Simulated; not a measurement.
TiC (rock salt)

```
TiC
1.0
    0.00000     2.14662     2.14662
    2.14662     0.00000     2.14662
    2.14662     2.14662     0.00000
Ti C
1 1
Direct
  0.00000   0.00000   0.00000
  0.50000   0.50000   0.50000
```

The slice is a {100} plane (indices of the conventional cell) through the point (0.500, 0.500, 0.500) (fractional), spanned by u = [100] and v = [0 1 -1] in vectors of this cell: u (3.04 Å) and v (3.04 Å, at 90° to u). It covers one period; positions are fractions (u, v).

All values below come from PBEsol (plane waves to 420 eV, PAW, scalar-relativistic). k mesh 19×19×19. Inside the PAW spheres the values are not all-electron values, and peaks at nuclei hang on which shells count as valence. The relaxation of TiC began in Pnma and ended in this group. TiC is run without spin polarisation. TiC was relaxed with its symmetry unable to fall.

Three fields on this plane, each scaled to ten steps between its own extremes (0 low, 9 high; the total valence density on a logarithmic scale, the potential cut 8 eV below its top; x marks points blanked near nuclei; v = 0 in the bottom row):

Map A
```
|xxxxxx952000259xxxxx|
|xxxxxx853101358xxxxx|
|xxxxxx854333458xxxxx|
|xxxxx98788888789xxxx|
|xxxx999xxxxxxx999xxx|
|998889xxxxxxxxx98889|
|55557xxxxxxxxxxx7555|
|22348xxxxxxxxxxx8432|
|00138xxxxxxxxxxx8310|
|00038xxxxxxxxxxx8300|
|00138xxxxxxxxxxx8310|
|22348xxxxxxxxxxx8432|
|55557xxxxxxxxxxx7555|
|998889xxxxxxxxx98889|
|xxxx999xxxxxxx999xxx|
|xxxxx98788888789xxxx|
|xxxxxx854333458xxxxx|
|xxxxxx853101358xxxxx|
|xxxxxx952000259xxxxx|
|xxxxxx952000259xxxxx|
```

Map B
```
|xxxxxx799999997xxxxx|
|xxxxxx677767776xxxxx|
|xxxxxx553222355xxxxx|
|xxxxx42000000024xxxx|
|xxxx410xxxxxxx014xxx|
|776520xxxxxxxxx02567|
|99750xxxxxxxxxxx0579|
|99730xxxxxxxxxxx0379|
|99720xxxxxxxxxxx0279|
|99620xxxxxxxxxxx0269|
|99720xxxxxxxxxxx0279|
|99730xxxxxxxxxxx0379|
|99750xxxxxxxxxxx0579|
|776520xxxxxxxxx02567|
|xxxx410xxxxxxx014xxx|
|xxxxx42000000024xxxx|
|xxxxxx553222355xxxxx|
|xxxxxx677767776xxxxx|
|xxxxxx799999997xxxxx|
|xxxxxx799999997xxxxx|
```

Map C
```
|xxxxxx974212479xxxxx|
|xxxxxx852000258xxxxx|
|xxxxxx520000025xxxxx|
|xxxxx52111111125xxxx|
|xxxx521xxxxxxx125xxx|
|998521xxxxxxxxx12589|
|77521xxxxxxxxxxx1257|
|54201xxxxxxxxxxx1024|
|22001xxxxxxxxxxx1002|
|21001xxxxxxxxxxx1001|
|22001xxxxxxxxxxx1002|
|54201xxxxxxxxxxx1024|
|77521xxxxxxxxxxx1257|
|998521xxxxxxxxx12589|
|xxxx521xxxxxxx125xxx|
|xxxxx52111111125xxxx|
|xxxxxx520000025xxxxx|
|xxxxxx852000258xxxxx|
|xxxxxx974212479xxxxx|
|xxxxxx975222579xxxxx|
```

Problem. Assign the maps to these fields: electron localisation function (ELF); valence electron density; electrostatic potential energy of an electron, from the cell's mean.

Solution. A is the valence electron density; B is the electrostatic potential energy of an electron, from the cell's mean; C is the electron localisation function (ELF).
